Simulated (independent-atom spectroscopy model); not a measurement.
**X-ray reflectivity of WSe₂ / TiO₂ / Ni / Rh / GaN**

Calculated: specular X-ray reflectivity by Parratt recursion with Névot-Croce roughness and Henke factors; no beam divergence or background; θ is the grazing angle of incidence, not 2θ. Photon energy 6930.3 eV; layers from the top.

```csv
layer,density (g/cm³),thickness (nm),roughness of its top (nm)
WSe₂,9.1,1.9,0.63
TiO₂,3.76,25.3,0.63
Ni,7.94,1.66,0.55
Rh,11.56,7.09,0.55
GaN,6.15,substrate,0.72
```

| θ (°) | log₁₀ R |
| --- | --- |
| 0.08 | -0.01 |
| 0.11 | -0.02 |
| 0.14 | -0.03 |
| 0.17 | -0.04 |
| 0.2 | -0.05 |
| 0.23 | -0.06 |
| 0.26 | -0.08 |
| 0.29 | -0.11 |
| 0.32 | -0.20 |
| 0.35 | -1.40 |
| 0.38 | -0.30 |
| 0.41 | -0.38 |
| 0.44 | -1.04 |
| 0.47 | -0.50 |
| 0.5 | -0.40 |
| 0.53 | -0.62 |
| 0.56 | -1.21 |
| 0.59 | -0.90 |
| 0.62 | -0.76 |
| 0.65 | -0.97 |
| 0.68 | -1.72 |
| 0.71 | -2.29 |
| 0.74 | -1.58 |
| 0.77 | -1.56 |
| 0.8 | -1.83 |
| 0.83 | -2.12 |
| 0.86 | -2.27 |
| 0.89 | -2.61 |
| 0.92 | -2.58 |
| 0.95 | -2.10 |
| 0.98 | -1.95 |
| 1.01 | -2.11 |
| 1.04 | -2.79 |
| 1.07 | -3.40 |
| 1.1 | -2.40 |
| 1.13 | -2.20 |
| 1.16 | -2.36 |
| 1.19 | -2.91 |
| 1.22 | -3.60 |
| 1.25 | -2.91 |
| 1.28 | -2.72 |
| 1.31 | -2.86 |
| 1.34 | -3.18 |
| 1.37 | -3.25 |
| 1.4 | -3.15 |
| 1.43 | -3.26 |
| 1.46 | -3.55 |
| 1.49 | -3.51 |
| 1.52 | -3.28 |
| 1.55 | -3.27 |

The reflectivity stays below one half from 0.35° on. Away from its ends the grid shows 9 minima deeper than 0.02 in log₁₀ R, and log₁₀ R is -3.3 at 1.55°.
